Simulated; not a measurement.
Cs₂MnCl₄ in space group I4/mmm (No. 139; Cs on 4e, Mn on 2a, Cl on 4e, Cl on 4c) under volume change, r²SCAN in a plane-wave PAW code, shape and atoms relaxed at each volume.

| V (Å³/atom) | E − E(relaxed) (meV/atom) | P (GPa) | gap on the k-mesh (eV) |
|---|---|---|---|
| 29.155 | 21.5 | 2.67 | 2.07 |
| 30.116 | 8.8 | 1.59 | 2.26 |
| 31.077 | 2.1 | 0.71 | 2.43 |
| 32.038 | 0.0 | 0.00 | 2.58 |
| 32.999 | 1.7 | -0.55 | 2.71 |
| 33.960 | 6.4 | -0.96 | 2.82 |
| 34.922 | 12.9 | -1.21 | 2.91 |

**Question.** What does a third-order Birch–Murnaghan fit give for V₀, B₀ and B′?

**Answer.** V₀ = 32.05 Å³/atom, B₀ = 20.1 GPa, B′ = 7.5.

**Question.** How does the gap respond to pressure near equilibrium?

**Answer.** dE_g/d ln V ≈ 4.6 eV, so dE_g/dP = −(dE_g/d ln V)/B₀ ≈ -230 meV/GPa (for the gap sampled on this mesh).

The workflow started from a Materials Project entry (that database holds measured and hypothetical structures alike); the Crystallography Open Database copy checked does not list it. Its standing as an ambient phase is unchecked. The r²SCAN relaxation kept the symmetry of its start; whether a distortion lowers the energy is not shown. The final state is ferromagnetic, the only order run, not a proven ground state. The cell computed holds one magnetic atom, so no antiferromagnetic order was within reach. Other orbital occupations within this spin state were not tried. No Hubbard U is applied. Scalar-relativistic: spin–orbit coupling is off unless named, which matters more the heavier the elements.

Potentials: the later of the program's two PAW sets.
